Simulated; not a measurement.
**Structure search: one BAs candidate**

These are results of DFT PBE, scalar-relativistic, plane waves, PAW, not measurements. Cutoff 420 eV, Gaussian smearing, Γ-centred meshes. Cell and atoms relax first on a coarse mesh, the cell is then made exact in the group found at 0.06 to 0.08 Å, and last on a converged mesh; the steps can't lower the symmetry of their start. No spin polarisation.

The guess for BAs was made by a generator: species swapped into a database cell of CuI (P6_3mc, No. 186), with B on the Cu sites and As on the I sites. The dimensions are guesses.

```cif
data_structure
_symmetry_space_group_name_H-M 'P 1'
_symmetry_Int_Tables_number 1
_cell_length_a 3.4605
_cell_length_b 3.4605
_cell_length_c 5.6986
_cell_angle_alpha 90.000
_cell_angle_beta 90.000
_cell_angle_gamma 120.000
_cell_volume 59.10
loop_
_atom_site_label
_atom_site_type_symbol
_atom_site_fract_x
_atom_site_fract_y
_atom_site_fract_z
_atom_site_occupancy
B1 B 0.66667 0.33333 0.87268 1
B2 B 0.33333 0.66667 0.37268 1
As1 As 0.66667 0.33333 0.50232 1
As2 As 0.33333 0.66667 0.00232 1
```

Energies over the elements count from the elements' standard structures at the same level, with no fitted energy shifts.

Question: Describe the relaxed structure.

Answer: The symmetry stays P6_3mc (No. 186). The end has the wurtzite type. The volume per atom shrinks by 6.0 %, from 14.8 to 13.9 Å³. The shortest distance goes from 2.11 Å (B–As) to 2.08 Å (B–As). Conventional cell: a = 3.384 Å, c = 5.600 Å. B has 4 As at 2.08–2.10 Å; As has 4 B at 2.08–2.10 Å.

```xyz
4
Lattice="3.3843 0.0000 0.0000 -1.6922 2.9309 0.0000 0.0000 0.0000 5.6003" Properties=species:S:1:pos:R:3 pbc="T T T"
B     1.6922    0.9770    4.8981
B     0.0000    1.9540    2.0980
As    1.6922    0.9770    2.8023
As    0.0000    1.9540    0.0022
```

Question: How does it come out in energy, and is it a metal?

Answer:

| Item | Value |
| --- | --- |
| Energy over the elements | −0.018 eV/atom |
| Gap on the 12×12×6 mesh of the 4-atom cell | 1.15 eV |

The formation energy is too near zero to say whether this cell lies below the elements.

The last run used Gaussian smearing of 0.02 eV. Kohn–Sham gaps at this level usually fall short of measured ones. The reference form of As is held partly by dispersion forces, which this level lacks. A later test with randomly moved atoms came back to the same energy, though modes that don't fit the test's cell weren't probed.

Cost: of two of the runs behind this (PBE cell relaxation; inputs of 4 atoms), the shorter took 6.3 s of wall time and the longer 14 s, on one thread of AMD EPYC 9R45 (Zen 5). Launch command: `dft run input.yaml --threads 1 --pin off --max-ram 2560MiB --backend cpu --events-out ev --progress --plain --runs-dir out`. The hosts were shared, and the program was a development build.
